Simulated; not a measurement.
**Question.** BaHCl in space group P4/nmm (No. 129; Ba on 2c, H on 2a, Cl on 2c) is relaxed with the unnamed program at the r²SCAN level (PAW). What lattice parameters of the conventional cell result?

**Answer.** a = 4.400 Å, c = 7.236 Å.

**Question.** Give the free coordinates with the occupied sites.

**Answer.** In one choice of origin and axes:

```csv
atom,site,symmetry,x,y,z
Ba,2c,4mm,0.5000,0.0000,0.2075
H,2a,-4m2,0.0000,0.0000,0.0000
Cl,2c,4mm,0.0000,0.5000,0.3461
```

**Question.** Is it a metal or does it have a gap at this level?

**Answer.** A gap of 3.79 eV, direct.

The workflow started from a Materials Project entry (that database holds measured and hypothetical structures alike); the Crystallography Open Database files this formula in space group No. 129, but the cells were not matched. Its standing as an ambient phase is unchecked. Symmetry was held in the r²SCAN relaxation; whether a distortion lowers the energy is not shown. Spin–orbit coupling is left out wherever it is not named.

Potentials: the later of the program's two PAW sets.
